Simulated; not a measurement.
The relaxed structure here is a generated cell of GaSb: the first start was made by placing the elements on the sites of a structure type, and the end was not matched to a known phase here, so it may be hypothetical. Known forms of GaSb include space group No. 216.

One stationary structure of GaSb. Space group P4₂/ncm (No. 138). Calculation: PBE (plane waves to 420 eV, PAW, scalar-relativistic).

```cif
data_Ga4Sb4
_chemical_formula_sum 'Ga4 Sb4'
_space_group_name_H-M_alt 'P 1'
_space_group_IT_number 1
_cell_length_a 5.63664
_cell_length_b 5.63664
_cell_length_c 7.95855
_cell_angle_alpha 90.000
_cell_angle_beta 90.000
_cell_angle_gamma 90.000
loop_
_space_group_symop_operation_xyz
  'x, y, z'
loop_
_atom_site_label
_atom_site_type_symbol
_atom_site_fract_x
_atom_site_fract_y
_atom_site_fract_z
_atom_site_occupancy
Ga1 Ga 0.75000 0.75000 0.25000 1
Ga2 Ga 0.25000 0.25000 0.25000 1
Ga3 Ga 0.25000 0.75000 0.75000 1
Ga4 Ga 0.75000 0.25000 0.75000 1
Sb1 Sb 0.00000 0.50000 0.46569 1
Sb2 Sb 0.50000 0.00000 0.53431 1
Sb3 Sb 0.00000 0.50000 0.96569 1
Sb4 Sb 0.50000 0.00000 0.03431 1
```

```json
{
 "volume_per_atom": "31.61 Å³",
 "density": "5.03 g/cm³",
 "band_gap": "no gap (metallic)",
 "Density of states at the Fermi level": "about 0.22 states/eV/atom (0.05 eV Fermi–Dirac broadening, 8×8×6 k-mesh)",
 "shortest_distances": "Ga–Sb 2.63 Å",
 "k-mesh": "8×8×6"
}
```

Band energies at high-symmetry points (eV from the Fermi level; labels of this space group; no spin-orbit coupling), from −5 eV up to 3.8 eV:

| point | energies |
|---|---|
| Γ | -3.80 -2.80 -2.80 -2.00 -1.23 -0.93 -0.93 -0.55 -0.27 -0.27 0.71 1.15 1.48 1.48 1.97 2.72 2.72 3.08 3.52 |
| X | -4.45 -4.45 -2.97 -2.97 -1.78 -1.78 -1.33 -1.33 -0.63 -0.63 0.19 0.19 0.72 0.72 1.89 1.89 3.52 3.52 |
| M | -3.37 -3.37 -2.14 -2.14 -0.29 -0.29 -0.25 -0.25 0.53 0.53 1.79 1.79 3.26 3.26 3.56 3.56 |
| Z | -3.02 -3.02 -1.93 -1.93 -0.67 -0.67 -0.15 -0.15 -0.07 -0.07 1.30 1.30 1.49 1.49 3.13 3.13 3.58 3.58 |
| R | -2.47 -2.47 -2.47 -2.47 -1.78 -1.78 -1.78 -1.78 1.70 1.70 1.70 1.70 2.16 2.16 2.16 2.16 |
| A | -4.08 -4.08 -3.96 -3.96 -2.91 -2.91 -0.78 -0.78 0.00 0.00 0.82 0.82 1.59 1.59 2.39 2.39 3.57 3.57 |

No spin polarisation in the result.

The run could not lose the symmetry of its start, so the end can be a saddle point.

It was reached from a disturbed copy of a P4₂/mmc (No. 131) cell, against which it lies -0.02 eV/atom.
